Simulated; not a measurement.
**Formation energy of RaHg2, relaxed from a MoPt2-type start to space group I4/mmm (read at 0.02 Å)**

Computed with an electronic-structure code (plane waves, PAW, 600 eV cutoff): PBEsol, scalar-relativistic, no spin polarisation, Γ-centred 10×10×10 mesh, 0.05 eV Gaussian smearing. The datasets are the program's generated set soft_2.

The structure was built from a prototype; whether the compound forms in it isn't claimed.

It takes space group I4/mmm (No. 139, tetragonal). Conventional cell: a = 4.166 Å, b = 4.166 Å, c = 11.003 Å, α = 90.00°, β = 90.00°, γ = 90.00°. Ra (site symmetry 4/mmm) has 10 Hg at 3.47 to 3.58 Å as nearest neighbours. Around Hg (site symmetry 4mm) lie 4 Hg at 3.28 Å and 5 Ra at 3.47 to 3.58 Å. (Neighbours are counted to 15 % beyond the shortest distance.)

The elements were computed in their standard states with the same datasets, cutoff and functional (metals past bismuth relaxed, though not below 94.5 % of their measured volumes, the rest of the way estimated from pressure and bulk modulus). Absolute energies hang on the potentials; compare differences alone.

Energy of the relaxed cell (3 atoms, smearing extrapolated to zero): -42522.704 eV. Elements, in eV/atom: Ra -15185.392, Hg -13668.017.

Problem. What is the formation energy?

Solution. [-42522.704 − (1 × -15185.392 + 2 × -13668.017)] / 3 = -0.43 eV/atom, or -41 kJ per mole of atoms.

The value is for 0 K, without zero-point energy. A negative value shows stability against the elements alone, not against other compounds or structures.

Scalar-relativistic only: spin–orbit splittings of the heavy atoms' levels are missing.

Run time: the PBEsol single point behind this (3 atoms in its input) took 64 s of wall time on 4 threads (processor not recorded). The program was a development build.
